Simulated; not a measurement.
BAs (zinc blende, space group No. 216), DFT-PBEsol with PAW potentials. The conduction-band minimum lies on the Γ–X line, 80 % of the way from Γ, with 6 equivalent valleys. Second derivatives d²E/dk² of the lowest band at one valley (eV·Å²), along Cartesian directions:

| direction | d²E/dk² |
|---|---|
| [100] | 6.963 |
| [010] | 36.02 |
| [001] | 36.02 |
| [110] | 21.50 |
| [101] | 21.50 |
| [011] | 35.94 |

Problem. Find the principal effective masses, the density-of-states mass and the conductivity mass.

Solution. Off-diagonal terms follow from H_xy = H[110] − (H_xx + H_yy)/2, and m*/mₑ = 7.620 eV·Å² over each eigenvalue: 0.21, 0.21, 1.1. One valley's DOS mass (m₁m₂m₃)^(1/3) = 0.37, conductivity mass 3/(Σ 1/mᵢ) = 0.29 mₑ.

Problem. What effective density of states Nc follows at 300 K for parabolic valleys?

Solution. Nc = 2.509e19 × 6 × (0.37)^(3/2) ≈ 3.4e19 cm⁻³.

Space group F-43m (zinc blende). The PBEsol relaxation kept the symmetry of its start. Spin–orbit coupling is left out wherever it is not named.

Potentials: the earlier of the program's two PAW sets. The files were generated under PBE; for other functionals the program regenerates the frozen cores, and for LDA and PBEsol the local potential too.

Edges and masses are those of Kohn–Sham bands, whose gap is no quasiparticle gap.
